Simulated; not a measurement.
**Bi4Te3, one structure, two calculations**

Cell: an entry of the Crystallography Open Database (COD), its atoms then relaxed with PBE in this cell.

Space group R-3m:H (No. 166); a = 4.4510, c = 41.8880 Å, γ = 120.00°.

```
site  Wyckoff  site symmetry       x       y       z
 Bi1       6c             3m  0.0000  0.0000  0.7142
 Bi3       6c             3m  0.0000  0.0000  0.1467
 Te5       3a            -3m  0.0000  0.0000  0.0000
 Te6       6c             3m  0.0000  0.0000  0.4219
```

One atom of each set is listed; the run and its k-mesh use a cell of 7 atoms with edges of 14.20, 14.20, 14.20 Å.

First run. All values are calculated (DFT, PBE, plane waves and PAW, scalar-relativistic, 420 eV cutoff, Γ-centred 12×12×12 k-points, Fermi–Dirac smearing 0.05 eV), not measured.

| site | V_zz (10²¹ V/m²) | η |
| --- | --- | --- |
| Bi1 | 1.21 | 0.00 |
| Bi3 | 5.61 | 0.00 |
| Te5 | 6.80 | 0.00 |
| Te6 | -0.42 | 0.00 |

Second run. The same atoms and settings, except that the functional is r2SCAN and the cutoff is 500 eV.

**Question.** Given the first result, estimate the second.

**Answer.** 

```tsv
site	V_zz	η	change of V_zz
Bi1	1.88	0.00	+0.67
Bi3	3.77	0.00	-1.84
Te5	6.88	0.00	+0.08
Te6	-1.45	0.00	-1.03
```

The largest change of V_zz is on Bi3, from 5.61 to 3.77. Small gradients that grow severalfold: Te6 (-0.42 to -1.45). In per cent, |V_zz| changes by -33 to +55 on Bi, +1 on Te (all sites that start above 0.5).

Spin–orbit coupling is left out, which by the program's warning shifts gradients at and beside heavy atoms such as Bi by some per cent, and by up to a factor of two.
For the first run: With a gap of 0.17 eV under a smearing of 0.05 eV the band edges are partly filled, so small gradients can hang on the smearing and the k-mesh.
For the second run: The largest force is 0.3 eV/Å, so the atoms aren't at the calculated equilibrium and relaxing them would move these values. With a gap of 0.13 eV under a smearing of 0.05 eV the band edges are partly filled, so small gradients can hang on the smearing and the k-mesh.

Run times: of two timed runs behind this (inputs of 7 atoms), the shorter took 6.8 min of wall time and the longer 9.2 min, on one thread of Intel Xeon Platinum 8259CL (Skylake/Cascade Lake). Launch command: `dft run input.yaml --threads 1 --pin off --max-ram 3072MiB --backend cpu --events-out ev --progress --plain --runs-dir out`. The hosts were shared, and the program was a development build.
